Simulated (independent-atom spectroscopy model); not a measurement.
## LuGaNi₂: ion backscattering

Material: LuGaNi₂, density 10.32 g/cm³ (from a DFT-relaxed cell). Simulated ion backscattering from a thin film (Rutherford cross sections with L'Ecuyer screening, mean atomic weights, no energy loss or resonances); ideal resolution, and atoms about as light as the ion give no peak.

Conditions: 2 MeV ⁴He ions, scattering angle 170°.

| energy (keV) | assignment | relative intensity | kinematic factor | cross section (b/sr) |
| --- | --- | --- | --- | --- |
| 1525 | Ni | 31.2 | 0.7625 | 1.02 |
| 1592 | Ga | 19.1 | 0.7960 | 1.25 |
| 1826 | Lu | 100.0 | 0.9132 | 6.53 |

Question: How do the shares of the listed intensity compare with the atomic fractions?

Answer: Lu: 66.5 % of the intensity, 25.0 % of the atoms; Ni: 20.7 % of the intensity, 50.0 % of the atoms; Ga: 12.7 % of the intensity, 25.0 % of the atoms. The Rutherford cross section grows roughly as Z².
